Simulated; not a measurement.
hypothetical Pd (diamond)

```yaml
crystal:
  lattice:
    - [0.00000, 2.90459, 2.90459]
    - [2.90459, 0.00000, 2.90459]
    - [2.90459, 2.90459, 0.00000]
  atoms:
    - { symbol: Pd, position: [0.75000, 0.75000, 0.75000] }
    - { symbol: Pd, position: [0.50000, 0.50000, 0.50000] }
```

This relaxed cell (volume V₀) is scaled evenly in all directions, its shape held. Symmetry pins the atoms to their sites.

Calculation: PBE (plane waves to 420 eV, PAW, scalar-relativistic). k mesh 14×14×14 (Γ-centred), Fermi-Dirac smearing 0.05 eV. E stands for the smeared free energy. Pd is run without spin polarisation. Pd was placed on the diamond prototype; in this space group it isn't among the measured cells at hand, so it is a hypothetical phase, unless it forms under other conditions; the measured ambient cells at hand have space group No. 225. Pd was relaxed with its symmetry unable to fall. ΔE is measured from the relaxed starting cell. The last digit holds for this mesh only.

| V (Å³/atom) | ΔE (meV/atom) |
|---|---|
| 23.035 | 20.6 |
| 23.329 | 12.9 |
| 23.623 | 7.1 |
| 23.917 | 3.1 |
| 24.211 | 0.7 |
| 24.505 | 0.0 |
| 24.799 | 0.7 |
| 25.093 | 2.8 |
| 25.387 | 6.1 |
| 25.681 | 10.5 |
| 25.975 | 16.1 |

Q: What bulk modulus B₀ follows from a third-order Birch-Murnaghan fit?

A: 65.9 GPa.

Q: What is the fitted pressure derivative B₀′?

A: 5.3.

(A scan under strain: stresses follow from slopes of the energy per volume, elastic moduli from its curvatures.)
